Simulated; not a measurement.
A starting guess for NbAs:

```xyz
2
Lattice="3.1835 0.0000 0.0000 0.0000 3.1835 0.0000 0.0000 0.0000 3.1835" Properties=species:S:1:pos:R:3 pbc="T T T"
Nb     0.0000     0.0000     0.0000
As     1.5917     1.5917     1.5917
```

Task: What pressure does DFT-PBE with PAW potentials find here?

Result: 5.6 GPa.

Task: Cell and atoms are relaxed under the start's symmetry. What changes?

Result: The volume grows by 3.2 % and the energy changes by -9 meV/atom; space group Pm-3m. Structure at the end of this first relaxation, on a coarse k-mesh:
```xyz
2
Lattice="3.2173 0.0000 0.0000 0.0000 3.2173 0.0000 0.0000 0.0000 3.2173" Properties=species:S:1:pos:R:3 pbc="T T T"
Nb     0.0000     0.0000     0.0000
As     1.6086     1.6086     1.6086
```

A made-up cell: these elements were put on the sites of a structure type; neither database checked (COD, Materials Project) lists it. COD files the formula under space group No. 109, so this cell is another polymorph or a model. Whether it is the stable phase at ambient conditions was not checked. The PBE relaxation kept the symmetry of its start; whether a distortion lowers the energy is not shown. No spin polarisation was allowed.

Potentials: the earlier of the program's two PAW sets.
